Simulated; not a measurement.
GaN (rock salt, space group No. 225) at seven volumes, PBEsol in a plane-wave PAW code, scaled uniformly. One row is withheld.

| V (Å³/atom) | P (GPa) |
|---|---|
| 8.545 | 27.17 |
| 8.826 | 16.57 |
| 9.108 | 7.60 |
| 9.390 | 0.02 |
| 9.671 | -6.39 |
| 9.953 | ? |
| 10.235 | -16.37 |

Problem. Fit the shown pressures and predict the withheld one.

Solution. P = (3/2)B₀(x^(7/2) − x^(5/2))[1 + (3/4)(B′ − 4)(x − 1)] with x = (V₀/V)^(2/3). Least squares on the six rows gives V₀ = 9.391 Å³/atom, B₀ = 232 GPa, B′ = 4.60. At V = 9.953, x = 0.9620 and P = -11.80 GPa. The run itself gave -11.81 GPa.

Space group Fm-3m (rock salt). This is a known high-pressure phase of the composition, computed here at zero pressure and temperature. Symmetry was held in the PBEsol relaxation; phonons on a q-mesh show no instability.

Potentials: the later of the program's two PAW sets.
